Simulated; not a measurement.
Input:

Input:
```yaml
crystal:
  lattice:
    - [0.0, 3.2041208349, 3.2041208349]
    - [3.2041208349, 0.0, 3.2041208349]
    - [3.2041208349, 3.2041208349, 0.0]
  atoms:
    - { symbol: Ba, position: [0.0, 0.0, 0.0] }
    - { symbol: S, position: [0.5, 0.5, 0.5] }
kpoints:
  mp_grid: { grid: [6, 6, 6] }
hamiltonian:
  xc: hse06
  pseudopotentials: { kind: paw }
scf:
  occupations: { method: fixed }
checkpoint: { read: static.run }
output: { bader: true, populations: true }
```

Output (shortened):

```
WARN checkpoint.read: basis.xc_grid differs: saved 2, current 1 (points along each axis for each point of the dense box …
WARN checkpoint.read: where the exact-exchange loop starts from the saved orbitals it accepts no state on its first cycle, because this run solves another …
Pseudopotential: Ba, paw, valence charge 10
Pseudopotential: S, paw, valence charge 6
Functional definition: HSE06
davidson cushion auto → on  (no smearing: the cushion is to keep the highest requested band from converging to the state above it …
Crystal: 2 atoms, lattice volume = 65.790 Å³
Basis set: ecut = 420 eV, 1243 PW (Γ)
Bands: 12, of which v1, the nominal top of the filled ones, is band 8 counted from 1 (7 counted from 0)
Symmetry: 48 space group operations
Space group: Fm-3m (ITA 225), of the structure as read, at distance tolerance 4.0e-5 Å
k-points: 16 of 216
Exchange kernel: α = 0.2500, screened, ω = 0.2079 Å⁻¹, Wigner–Seitz truncation, v(0) = 1046.8936 eV·Å³, q-mesh 6×6×6, nearest image of the exchange supercell L …
Frozen-core exchange: fock
iter 1 solved again at ethr=1.67e-10 eV; its pass at ethr=1.00e-1 eV (dr2=2.67e-8 eV) is discarded
SCF iter   1: F=—  HF=-6861.470238 eV  |F-HF|=—  |Δ(HF+E_count)|=         —  Δρ=6.97e-6  dr2=7.01e-8  ethr=1.67e-10  ⟨swp⟩=5.1  Hψ=1045  notcnv=0
preconditioner: auto → none
SCF iter   2: F=-6861.470238 eV  HF=-6861.470238 eV  |F-HF|=2.01e-9  |Δ(HF+E_count)|=   1.97e-8  Δρ=1.67e-6  dr2=9.42e-9  ethr=1.67e-10  ⟨swp⟩=3.8  Hψ=595  notcnv=0
SCF 1 converged in 2 iterations: F = -6861.470238 eV  dr2 = 9.42e-9
hybrid outer 1: dexx = +5.883e-9 eV, tail = 2.89e-7 eV
Crystal: 2 atoms, lattice volume = 65.790 Å³
Exchange kernel: α = 0.2500, screened, ω = 0.2079 Å⁻¹, Wigner–Seitz truncation, v(0) = 1046.8936 eV·Å³, q-mesh 6×6×6, nearest image of the exchange supercell L …
Frozen-core exchange: fock
SCF iter   1: F=—  HF=-6861.470242 eV  |F-HF|=—  |Δ(HF+E_count)|=         —  Δρ=7.08e-6  dr2=6.64e-8  ethr=9.04e-9  ⟨swp⟩=2.0  Hψ=448  notcnv=0
preconditioner: auto → none
iter 2 solved again at ethr=1.37e-11 eV; its pass at ethr=4.03e-10 eV (dr2=2.19e-9 eV) is discarded
SCF iter   2: F=-6861.470242 eV  HF=-6861.470242 eV  |F-HF|=2.55e-9  |Δ(HF+E_count)|=   2.00e-8  Δρ=1.47e-6  dr2=3.25e-9  ethr=1.37e-11  ⟨swp⟩=4.6  Hψ=1223  notcnv=0
SCF 2 converged in 2 iterations: F = -6861.470242 eV  dr2 = 3.25e-9
hybrid outer 2: dexx = +4.376e-9 eV, tail = 6.74e-9 eV, Δε = 3.22e-4 eV (about 1.33e-4 eV left of the loop's levels)
hybrid SCF converged: 2 outer / 4 inner (+0 warm-up), last move |dexx| = 4.38e-9 eV, tail = 6.74e-9 eV
Stability not checked (fock_operator)
Free energy (F): -6861.470242 eV
Frozen-core exchange: fock
Harris-Foulkes:  -6861.470242 eV  (|F-HF|=2.55e-9)
Internal energy: -6861.470242 eV  (E = F + TS)
E sigma→0 (E₀):  -6861.470242 eV
Fermi energy:    5.052270 eV
--- Per-component energies (eV) ---
  E_band       = -73.064817
  E_kinetic    = 276.013653
  E_local      = -404.802203  (includes V_loc(G=0)·N_el)
  E_nonlocal   = 84.695716
  E_hartree    = 128.469587
  E_xc         = -214.323326
  E_vxc        = -180.765573  (∫ρ·V_xc dr)
  E_exx        = -30.342920  (= α·E_x^exact, valence–valence)
  E_paw        = -5853.453588  (= ΣΔE_a)
  E_vpaw       = -44.459676  (= ΣTr[D̂ρ^β])
  E_aug_tail   =  0.000000  (compensation charges beyond the density's cutoff)
  E_ewald      = -847.485586
  E_core_change = -0.241576  (= ΣΔE_core)
  E_smearing   =  0.000000  (= −TS)
  E_closure    =  0.000000  (closes the sum)
  Σ components = -6861.470242   (vs F -6861.470242, Δ=0.00e0)
  [band-id]    e_kinetic+e_local+e_nonlocal+2·e_hartree+e_vxc+2·e_exx+e_vpaw+e_augmentation_tail = -73.064749   (vs E_band -73.064817, Δ=6.80e-5)
--- Band table (eV; the first three rows and the last of 16) ---
  k-point 0: bands = ["-22.6656", "-6.6719", "-6.6719", "-6.6719", "-6.3030", "5.0523", "5.0523", "5.0523", "9.6676", "10.0581"]
  k-point 1: bands = ["-22.6536", "-7.2943", "-6.6797", "-6.6797", "-5.6511", "4.4166", "4.7281", "4.7281", "10.0348", "10.4688"]
  k-point 2: bands = ["-22.6293", "-7.8488", "-6.6952", "-6.6952", "-5.0321", "3.4706", "4.2039", "4.2039", "10.5362", "11.5835"]
  k-point 15: bands = ["-22.6026", "-7.2920", "-7.1114", "-6.9551", "-5.6193", "4.1491", "4.5225", "4.6897", "9.2717", "11.6799"]
  guard bands above this table: 2 of the run's 12 bands. The solve was not asked for them (output.publish_guard_bands: true or output.eigenvalues …
--- Löwdin populations: 2 sites ---
  site symbol       q [e]
     0     Ba      8.3901
     1      S      7.3543
  spilling = 0.015975 (of n_electrons = 16.000000)
--- Bader charges: 2 sites ---
  site symbol  charge [e]  shift [e]
     0     Ba      1.4734     0.0000
     1      S     -1.4734     0.0000
  shift: an alarm, by how much a part of what the PAW files miss would move the charge. Where it is large, compare
  with a run on PAW files of another source; a small one proves nothing
  estimated error of the sums over rays = 3.2e-4 e
```

Cost: roughly 40 core-seconds on shared cores.

Symmetry was held in the HSE06 relaxation. Spin–orbit coupling is left out wherever it is not named.

Potentials: the later of the program's two PAW sets.

The program is a plane-wave DFT code.
